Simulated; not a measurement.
**Property card for TaAs**

TaAs:
```
TaAs
1.0
   -1.73141     1.73141     5.86744
    1.73141    -1.73141     5.86744
    1.73141     1.73141    -5.86744
Ta As
2 2
Direct
  0.75017   0.25017   0.50000
  0.00017   0.00017   0.00000
  0.33243   0.83243   0.50000
  0.58243   0.58243   0.00000
```

Space group I4_1md (No. 109); conventional cell a = 3.463 Å, b = 3.463 Å, c = 11.735 Å, α = 90.00°, β = 90.00°, γ = 90.00°.

Method: PBE (plane waves, PAW). Structure relaxed to zero pressure with the same functional. Other levels are named where they apply.

**Cell and energy**

```yaml
volume_per_atom: 17.59 Å³
density: 12.08 g/cm³
Formation energy from the elements (no fitted shifts): -0.54 eV/atom
```

**Electronic structure**

```yaml
electronic_character: no gap, with almost no states at the Fermi level (zero-gap or semimetallic)
Density of states at the Fermi level: 0.02 states/eV per atom (mean over ±0.08 eV)
Gap with spin–orbit coupling: none (Weyl semimetal; the mesh and path miss the nodes and show a false gap of about 0.03 eV)
```

**Mechanics**

```yaml
Bulk modulus (Birch–Murnaghan fit): 174 GPa
Pressure derivative B′: 4.3
```

**Phonons**

```yaml
highest_zone_centre_frequency: 251 cm⁻¹
zone_centre_stability: no imaginary mode at Γ
```

**Charges**

```yaml
bader_charges: Ta +1.11, As -1.11 e
```

The cell was relaxed with PBE under the symmetry of its start. No spin polarisation was allowed. A small band overlap can be real or an error of a semilocal functional. As this level gives no gap, phonon frequencies hold no LO–TO term and depend on the k-mesh and smearing (Fermi–Dirac, 0.1 eV here). The references are the lowest solids computed at this level, not always the standard phases. Spin–orbit coupling is left out wherever it is not named.

Potentials: the later of the program's two PAW sets.
